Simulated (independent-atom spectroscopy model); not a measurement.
# X-ray reflectivity of ZnSe / InP

Simulated: specular X-ray reflectivity by Parratt recursion with Névot-Croce roughness and Henke factors; no beam divergence or background; θ is the grazing angle of incidence, not 2θ. Photon energy 8047.8 eV; layers from the top.

```
layer  density (g/cm³)  thickness (nm)  roughness of its top (nm)
 ZnSe             5.16            15.8                       0.31
  InP             4.81       substrate                       0.57
```

(θ (°), log₁₀ R): (0.100, -0.01), (0.150, -0.02), (0.200, -0.02), (0.250, -0.04), (0.300, -0.17), (0.350, -0.94), (0.400, -1.41), (0.450, -1.61), (0.500, -1.84), (0.550, -2.11), (0.600, -2.34), (0.650, -2.46), (0.700, -2.56), (0.750, -2.70), (0.800, -2.88), (0.850, -3.03), (0.900, -3.12), (0.950, -3.17), (1.000, -3.27), (1.050, -3.41), (1.100, -3.54), (1.150, -3.62), (1.200, -3.66), (1.250, -3.72), (1.300, -3.82), (1.350, -3.94), (1.400, -4.03), (1.450, -4.07), (1.500, -4.11), (1.550, -4.19), (1.600, -4.29), (1.650, -4.38), (1.700, -4.43), (1.750, -4.47), (1.800, -4.52), (1.850, -4.60), (1.900, -4.69), (1.950, -4.76), (2.000, -4.80), (2.050, -4.84), (2.100, -4.90), (2.150, -4.98), (2.200, -5.05), (2.250, -5.10), (2.300, -5.14), (2.350, -5.19), (2.400, -5.26), (2.450, -5.33), (2.500, -5.39), (2.550, -5.44)

The reflectivity stays below one half from 0.35° on. Away from its ends the grid shows no minima deeper than 0.02 in log₁₀ R, and log₁₀ R is -5.4 at 2.55°.
